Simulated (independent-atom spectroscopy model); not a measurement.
X-ray reflectivity of Hf / SiC

Simulated: specular X-ray reflectivity by Parratt recursion with Névot-Croce roughness and Henke factors; no beam divergence or background; θ is the grazing angle of incidence, not 2θ. Photon energy 6930.3 eV; layers from the top.

```
layer  density (g/cm³)  thickness (nm)  roughness of its top (nm)
   Hf            11.77            7.21                       0.32
  SiC             3.21       substrate                       0.88
```

(θ (°), log₁₀ R): (0.100, -0.02), (0.150, -0.03), (0.200, -0.04), (0.250, -0.05), (0.300, -0.08), (0.350, -0.14), (0.400, -0.21), (0.450, -0.30), (0.500, -0.42), (0.550, -0.57), (0.600, -0.77), (0.650, -1.01), (0.700, -1.31), (0.750, -1.66), (0.800, -2.07), (0.850, -2.45), (0.900, -2.55), (0.950, -2.45), (1.000, -2.36), (1.050, -2.32), (1.100, -2.34), (1.150, -2.39), (1.200, -2.49), (1.250, -2.62), (1.300, -2.77), (1.350, -2.95), (1.400, -3.13), (1.450, -3.29), (1.500, -3.40), (1.550, -3.44), (1.600, -3.44), (1.650, -3.43), (1.700, -3.44), (1.750, -3.46), (1.800, -3.50), (1.850, -3.56), (1.900, -3.64), (1.950, -3.72), (2.000, -3.82), (2.050, -3.91), (2.100, -3.99), (2.150, -4.06), (2.200, -4.11), (2.250, -4.16), (2.300, -4.19), (2.350, -4.23), (2.400, -4.27), (2.450, -4.31), (2.500, -4.36), (2.550, -4.41)

The reflectivity stays below one half from 0.45° on. Away from its ends the grid shows 1 minimum deeper than 0.02 in log₁₀ R, and log₁₀ R is -4.4 at 2.55°.
